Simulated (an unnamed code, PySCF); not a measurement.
## Br2Sn (SMILES [Br][Sn][Br]): properties at several levels of theory

```tsv
quantity	value	level	conditions
dipole moment	3.28 D	B3LYP/def2-TZVPD, PySCF	[1]
dipole moment	3.01 D	B3LYP/def2-TZVPD, PySCF	[2]
dipole moment	3.04 D	PBE/def2-TZVPD, PySCF	[1]
highest occupied level	-7.56 eV	B3LYP/def2-TZVPD, PySCF	[2]
highest occupied level	-7.61 eV	B3LYP/def2-TZVPD, PySCF	[1]
highest occupied level	-6.77 eV	PBE/def2-TZVPD, PySCF	[1]
mean static polarisability	91.8 bohr³	B3LYP/def2-TZVPD, PySCF	[1]
mean static polarisability	89.4 bohr³	B3LYP/def2-TZVPD, PySCF	[2]
mean static polarisability	94.2 bohr³	PBE/def2-TZVPD, PySCF	[1]
orbital gap	4.04 eV	B3LYP/def2-TZVPD, PySCF	[1]
orbital gap	4.12 eV	B3LYP/def2-TZVPD, PySCF	[2]
orbital gap	2.80 eV	PBE/def2-TZVPD, PySCF	[1]
atomisation energy	166.6 kcal/mol	CCSD(T)/CBS(def2-TZVPP,def2-QZVPP) + [CCSDT(Q) - CCSD(T)]/def2-TZVPP, the unnamed code	[3]
atomisation energy De	165.4 kcal/mol	RI-MP2/CBS(def2-TZVPPD,def2-QZVPPD)+[CCSD(T)-MP2]/def2-TZVPPD, the unnamed code	[4]
vertical ionisation energy (to the doublet)	9.77 eV	RI-MP2/CBS(def2-TZVPPD,def2-QZVPPD)+[CCSD(T)-MP2]/def2-TZVPPD, the unnamed code	[4]
```

[1] gas phase, geometry PBE-D3(BJ)/def2-SVP. [2] gas phase, geometry ωB97X-D3(BJ)/def2-SVP. [3] electronic, to ground-state atoms. No spin-orbit coupling. [4] geometry B3LYP-D3(BJ)/def2-TZVP (unnamed code). Frozen core, no spin-orbit coupling.

Read each number with its level of theory.
